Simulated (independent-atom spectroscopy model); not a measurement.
Calculated for a thin film: kinematic factor at the mean atomic weight, Rutherford cross section in the laboratory frame with L'Ecuyer screening, area = atoms × cross section. Energy loss, isotope splitting and nuclear resonances are left out, resolution is ideal, and atoms about as light as the ion give no peak. Conditions: 0.2 MeV ¹H ions, scattering angle 170°.

Q: Which composition gives this spectrum?

```tsv
energy (keV)	relative intensity
155.7	12.3
186.0	20.0
191.1	45.5
192.2	60.6
194.3	100.0
```

In this model the signal per atom, relative to the largest, is 0.0206 for the peak at 155.7, 0.200 for the peak at 186.0, 0.455 for the peak at 191.1, 0.606 for the peak at 192.2, 1.00 for the peak at 194.3.

A. SrLaMnRuO₆
B. Sr₂La₃Mn₃RuO₁₂
C. Sr₂La₃Mn₂RuO₆
D. Sr₂La₂MnRu₂O₈

A: A. Assignments: 155.7 O, 186.0 Mn, 191.1 Sr, 192.2 Ru, 194.3 La. Intensity over signal per atom gives O 12.3/0.0206 ≈ 600, Mn 20.0/0.200 ≈ 100, Sr 45.5/0.455 ≈ 100, Ru 60.6/0.606 ≈ 100, La 100.0/1.00 ≈ 100, in the ratio 6 : 1 : 1 : 1 : 1.
